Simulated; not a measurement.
Structure relaxation, ZrN

The start is a relaxed ZrN cell, doubled along one cell vector, shaken by Gaussian noise of σ = 0.08 Å a coordinate. The cell and all atomic positions are relaxed at zero pressure with PBEsol (plane waves to 420 eV, PAW, scalar-relativistic). The first steps use a coarse 9×9×5 k-mesh.

Initial structure:
```
ZrN
1.0
    0.00000     2.27608     2.27608
    2.27608     0.00000     2.27608
    4.55216     4.55216     0.00000
N Zr
2 2
Direct
  0.49756   0.50090   0.24157
  0.53490   0.50144   0.73497
  0.95390   0.00960   0.01330
  0.01650   0.01032   0.49504
```

Task: What pressure does the first self-consistent step give?

Result: +3 GPa (positive: the cell is compressed).

Task: By how much does the energy per atom fall from start to end?

Result: 0.06 eV/atom.

Task: Is the parent structure recovered?

Result: It relaxes back to the parent, Fm-3m (No. 225).

Task: How do the shortest distances between atoms change?

Result: The closest pairs of elements (up to four, under 3.6 Å), start → end: N–Zr 2.16 → 2.28 Å; Zr–Zr 3.06 → 3.22 Å; N–N 3.14 → 3.22 Å.

Task: Is the relaxed structure metallic? Give its gap.

Result: Zero (metallic).

It ends as:

```cif
data_N4Zr4
_chemical_formula_sum 'N4 Zr4'
_space_group_name_H-M_alt 'Fm-3m'
_space_group_IT_number 225
_space_group_name_Hall '-F 4 2 3'
_cell_length_a 4.55221
_cell_length_b 4.55221
_cell_length_c 4.55221
_cell_angle_alpha 90.000
_cell_angle_beta 90.000
_cell_angle_gamma 90.000
loop_
_atom_site_label
_atom_site_type_symbol
_atom_site_symmetry_multiplicity
_atom_site_Wyckoff_symbol
_atom_site_fract_x
_atom_site_fract_y
_atom_site_fract_z
_atom_site_occupancy
N1 N 4 b 0.50000 0.50000 0.50000 1
Zr1 Zr 4 a 0.00000 0.00000 0.00000 1
```
(The calculation used a cell of 2 atoms; values per cell refer to that cell.)

Final values are on a 18×18×18 k-mesh of the relaxed cell. No spin polarisation in the result. The relaxed primitive cell holds an odd number of electrons. A magnetic state may lie lower.
